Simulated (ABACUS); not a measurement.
Input and output of a self-consistent single point for SiO2 (Imma, 12 atoms in the cell; from Materials Project mp-600000, lattice scaled a little) (ABACUS).

Computed with LDA (PW92), PseudoDojo 0.4 standard norm-conserving LDA (tails mended) pseudopotentials (plane waves; ABACUS).

```
CELL_PARAMETERS angstrom
     -2.56851     4.67692     4.34884
      2.56851    -4.67692     4.34884
      2.56851     4.67692    -4.34884
ATOMIC_POSITIONS crystal
  Si 0.92954 0.84494 0.08460
  Si 0.07046 0.15506 0.91540
  Si 0.26034 0.84494 0.41540
  Si 0.73966 0.15506 0.58460
  O  0.13069 0.88069 0.25000
  O  0.86931 0.11931 0.75000
  O  0.79318 0.50000 0.79318
  O  0.20682 0.50000 0.20682
  O  0.20682 0.00000 0.70682
  O  0.79318 0.00000 0.29318
  O  0.00000 0.00000 0.00000
  O  0.50000 0.00000 0.50000
```

Reference input (self-consistent single point, DFT, LDA (PW92), plane waves, PseudoDojo 0.4 standard norm-conserving LDA (tails mended) pseudopotentials): KPT = Gamma 4 4 4 0 0 0; basis_type = pw; dft_functional = PWLDA; ecutwfc = 84 Ry; smearing_method = fixed; potentials = PseudoDojo 0.4 standard norm-conserving LDA (tails mended); symmetry = 1; symmetry_prec = 1e-05; ks_solver = cg; scf_nmax = 100; scf_thr = 1.0e-09 Ry; mixing_type = pulay. This run's input differs from it in these lines:

```diff
@@ -57,4 +57,4 @@
 0
-Gamma
-4 4 4 0 0 0
+MP
+1 1 1 0 0 0
```

Output, abridged:

```
 SELF-CONSISTENT
 -------------------------------------------

                                 init_chg = atomic

 PW ALGORITHM --------------- ION=   1  ELEC=   1--------------------------------

 Density error is 3.43607506921
                          Error Threshold = 0.01
 E_KohnSham     -298.8439701378      -4065.9808068161
 E_Fermi        -0.3197118607        -4.3499030231

 PW ALGORITHM --------------- ION=   1  ELEC=   2--------------------------------

 Density error is 0.191430626861
                          Error Threshold = 0.00536886729565
 E_KohnSham     -299.3300819190      -4072.5946969054
   [... lines left out ...]

 Density error is 5.34115790554e-09
                          Error Threshold = 2.49759512744e-11
 E_KohnSham     -299.3766883650      -4073.2288101338
 E_Fermi        -0.0219644922        -0.2988422481

 PW ALGORITHM --------------- ION=   1  ELEC=  17--------------------------------

 Density error is 1.64820706914e-10
                          Error Threshold = 8.3455592274e-12
 E_KohnSham     -299.3766883664      -4073.2288101536
 E_KS(sigma->0) -299.3766883664      -4073.2288101536
 E_entropy(-TS) 0.0000000000         0.0000000000
 E_Fermi        -0.0219522892        -0.2986762166
 charge density convergence is achieved
 final etot is -4073.2288102 eV
 EFERMI = -0.29867621661 eV

 STATE ENERGY(eV) AND OCCUPATIONS    NSPIN == 1
   [... 39 lines left out ...]

 TOTAL-FORCE (eV/Angstrom)
                       Si1         0.0000000000        -0.1484031292        -0.2677642515
                       Si2         0.0000000000         0.1484031292         0.2677642515
                       Si3         0.0000000000         0.1484031292        -0.2677642515
                       Si4         0.0000000000        -0.1484031292         0.2677642515
                        O1         0.0000000000         0.0000000000         0.1863245099
                        O2         0.0000000000         0.0000000000        -0.1863245099
                        O3         0.0000000000        -0.2277879636         0.0000000000
   [... lines left out ...]

 TOTAL-STRESS (KBAR)
       100.7964364265        -0.0000000000         0.0000000000
         0.0000000000        60.3525565974        -0.0000000000
        -0.0000000000        -0.0000000000        58.0928803549
 TOTAL-PRESSURE: 73.080624 KBAR

 --------------------------------------------
 !FINAL_ETOT_IS -4073.2288101536310023 eV
 --------------------------------------------
```

The run converged in 17 iterations. Against the reference run the free energy rises by 98.4 meV/atom, the pressure goes from 7.00 to 7.31 GPa and the largest force goes from 0.439 to 0.306 eV/Å.

This run is one point of a test of settings, so its values need not be converged; read them against the reference run alone. The structure comes from a collection of computed structures, made at another level of theory; the collection holds predicted forms beside known ones. Its lattice was then scaled. With one or two k-points the zone of this small cell is coarsely sampled: energies, forces and stress carry that error and can break the symmetry, so a converged loop does not mean converged values.

Cost on one core: roughly 60 core-seconds.

“Tails mended”: in these copies of the files the far tail of each local potential was reset to the Coulomb form.
